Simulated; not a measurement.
CdTe:
```
CELL_PARAMETERS angstrom
      4.52331     0.00000     0.00000
     -2.26166     3.91730     0.00000
      0.00000     0.00000    10.26369
ATOMIC_POSITIONS crystal
  Cd 0.50040 0.00000 0.66667
  Cd 0.00000 0.50040 0.33333
  Cd 0.49960 0.49960 0.00000
  Te 0.50026 0.00000 0.16667
  Te 0.00000 0.50026 0.83333
  Te 0.49974 0.49974 0.50000
```

Relaxed with PBEsol. Special points in fractions of this cell's reciprocal vectors: Γ (0.000, 0.000, 0.000); M (0.500, 0.000, 0.000); K (0.333, 0.333, 0.000); A (0.000, 0.000, 0.500); L (0.500, 0.000, 0.500); H (0.333, 0.333, 0.500).

**Question.** List the band energies nearest the Fermi level at these points for plane-wave PAW PBEsol with spin–orbit coupling.

**Answer.** In eV from the Fermi level; about four levels below and three above (degenerate sets whole), none deeper than 8.9 eV; points with the same levels are listed once.

```
k                                below                     above
-  -----------------------------------  ------------------------
Γ  -0.50 -0.50 -0.49 -0.49 -0.02 -0.02       0.00 0.00 2.30 2.30
M              -1.45 -1.45 -1.08 -1.08       1.39 1.39 1.59 1.59
K              -1.42 -1.42 -1.23 -1.22            0.95 0.95 2.41
A              -0.59 -0.59 -0.01 -0.01       1.68 1.68 1.68 1.68
L              -1.58 -1.58 -1.08 -1.08       1.09 1.09 2.04 2.04
H              -1.74 -1.74 -0.86 -0.86  2.35 2.35 2.55 2.55 2.56
```

Space group P6_222. The start of the workflow was typed in or built on a structure type; neither database checked (COD, Materials Project) lists it. It is not the phase usual at ambient conditions (space group No. 216). The PBEsol relaxation kept the symmetry of its start; of distortions, only those at the zone centre were tested. Point labels and valley counts follow the cell and symmetry of the run, lower than the named group.

Potentials: the earlier of the program's two PAW sets. The files were generated under PBE; for other functionals the program regenerates the frozen cores, and for LDA and PBEsol the local potential too.
